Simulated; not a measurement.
**How far is this In4P from the hull?**

These are results of DFT PBE, scalar-relativistic, plane waves, PAW, not measurements. All cells share a 420 eV cutoff and Γ-centred k meshes spaced at most about 0.3 Å⁻¹ (about 0.25 or finer for metals, 2π included). No spin polarisation.

Formation energies are uncorrected and refer to the elements' standard structures at the same level. The references include black phosphorus.

All energies are static (0 K, no zero-point motion). The reference form of P is held partly by dispersion forces, which this level lacks.

The competitors are the elements and 2 reference phases of this chemical system (from databases or known types: InP, InP3), relaxed at the same level; other known phases may be missing.

The candidate was reached from: Ni4N type (Pm-3m).

Space group Pm-3m (No. 221). a = 5.282 Å, b = 5.282 Å, c = 5.282 Å, α = 90.00°, β = 90.00°, γ = 90.00°
| atom | site | symmetry | x | y | z |
| --- | --- | --- | --- | --- | --- |
| In | 1a | m-3m | 0.0000 | 0.0000 | 0.0000 |
| In | 3c | 4/mm.m | 0.5000 | 0.5000 | 0.0000 |
| P | 1b | m-3m | 0.5000 | 0.5000 | 0.5000 |

The lowest competing mixture at this composition:

| phase | space group | source | share of atoms | ΔE_f (eV/atom) |
| --- | --- | --- | --- | --- |
| In | - | element | 0.6000 | -0.0017 |
| InP | F-43m (No. 216) | Materials Project | 0.4000 | -0.245 |

The lowest database cell of In (-0.0017) lies slightly below the reference, hence the non-zero entry.

Question: What are the hull's energy here, the candidate's formation energy and its margin?

Answer: The hull lies at -0.099 eV/atom, the weighted sum of the last column. The candidate has 0.264 eV/atom, which is 0.36 eV/atom above it. The candidate matches no cell in the subsets of the Crystallography Open Database and the Materials Project at hand. The margin is far too high for a likely synthesis.
